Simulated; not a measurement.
Pilling–Bedworth ratios of nitrides

A comparison from first-principles data. When a metal or semiconductor film converts to its nitride, the product takes more or less room than the layer it consumed. Under 1 the scale is porous; far over 2 it tends to buckle or spall.

TiN serves as the reference. A film 5 nm thick converts fully, free to grow only along its normal.

Levels of theory: volume per atom: r²SCAN, relaxed cell; the element's atomic volume: r²SCAN, the element in its room-temperature structure; ΔH_f: r²SCAN, 0 K, against the elements in the same set-up, no fitted corrections.

Model: volume per host atom = V × atoms per host atom; ratio = product volume per host atom/element's volume; thickness = start × ratio.

| crystal | V (Å³/atom) | atoms per host atom | V of the element (Å³/atom) | ΔH_f (eV/atom) | product volume per host atom (Å³) | Pilling–Bedworth ratio | final thickness (nm) |
|---|---|---|---|---|---|---|---|
| TiN (rock salt), reference | 9.48 | 2.000 | 17.31 | −1.934 | 18.960 | 1.095 | 5.5 |
| TaN (P-6m2, hP2) | 10.77 | 2.000 | 18.05 | −1.328 | 21.540 | 1.193 | 6.0 |
| Mo2N (anti-anatase) | 11.96 | 1.500 | 15.63 | −0.316 | 17.940 | 1.148 | 5.7 |
| HfN (NiAs type) | 11.61 | 2.000 | 22.35 | −1.859 | 23.220 | 1.039 | 5.2 |
| GaN (wurtzite) | 11.37 | 2.000 | 19.21 | −0.645 | 22.740 | 1.184 | 5.9 |
| W3N4 (Pm-3m, cP7) | 10.54 | 2.333 | 15.90 | −0.119 | 24.590 | 1.547 | 7.7 |

Runs started from generated or typed cells of the structure named: TiN; GaN. Whether these are the forms stable at ambient conditions was not checked: Mo2N (anti-anatase); W3N4 (Pm-3m, cP7). No claim is made that these are known or stable phases: TaN (P-6m2, hP2); HfN (NiAs type). Spin–orbit coupling is left out unless named. No other phase of the formula is at hand at the same level beside Mo2N (anti-anatase), W3N4 (Pm-3m, cP7). ΔH_f counts from the lowest computed solid of each element, oxygen or nitrogen as a molecular crystal: Ga (Cmce), Hf (P6_3/mmc), Mo (Im-3m), N (Pa-3), Ta (Im-3m), Ti (P6/mmm), W (Im-3m).

Worked for Mo2N (anti-anatase):

- product volume per host atom: 11.96 × 1.500 = 17.940 Å³
- Pilling–Bedworth ratio: 17.940/15.63 = 1.148
- final thickness: 5 × 1.148 = 5.7 nm

Ranking by Pilling–Bedworth ratio, lowest first: HfN (NiAs type) (1.039 ± 0.034), TiN (1.095 ± 0.036), Mo2N (anti-anatase) (1.148 ± 0.038) ≈ GaN (1.184 ± 0.039) ≈ TaN (P-6m2, hP2) (1.193 ± 0.040), W3N4 (Pm-3m, cP7) (1.547 ± 0.051). The ± follows from allowances picked for this note (volume per atom 1 %, element's atomic volume 1 %, 3 % for the model), carried to first order and added in quadrature; ≈ joins neighbours closer than their two ± added in quadrature. At the edge of that rule, so that a last digit could turn the call: TiN and Mo2N (anti-anatase).

The usual expectation is that Pilling–Bedworth ratio falls with the element's atomic volume (large electropositive atoms shrink sharply as ions, which leaves room for the anions). These rows show that weakly (rank correlation −0.37 over 6 rows); without Mo2N (anti-anatase) it is −0.70.

Under 1: none. From 1 to 2: TiN, TaN (P-6m2, hP2), Mo2N (anti-anatase), HfN (NiAs type), GaN, W3N4 (Pm-3m, cP7). Over 2: none.

Grown layers are often amorphous and less dense than these crystals (thermal SiO2 exceeds the quartz figure). Phases over 50 meV/atom above the lowest one at hand were not drawn (by r²SCAN where it compared them, else by the largest value; a layered or molecular lowest phase counts only with a dispersion term); other phases could lie lower still. Rows are perfect crystals in the structures named, stable or not; films, defects and interfaces will differ. The rows are a sample and no shortlist: familiar crystals first, some related and some not, whatever their agreement with measurement; tables with many equal figures were not kept. Limits of the draw: ΔH_f under −0.1 eV/atom, no layered crystals; for ΔH_f, runs without a dispersion term, no Mn, and elements whose lowest cell is their usual one. As a rule kept out of such tables: 4f compounds, open-shell compounds run without a Hubbard term, cells found unstable in the tests at hand, cells close to a higher symmetry, and runs set to a pressure or over 12 % in volume from the crystal's fullest run.
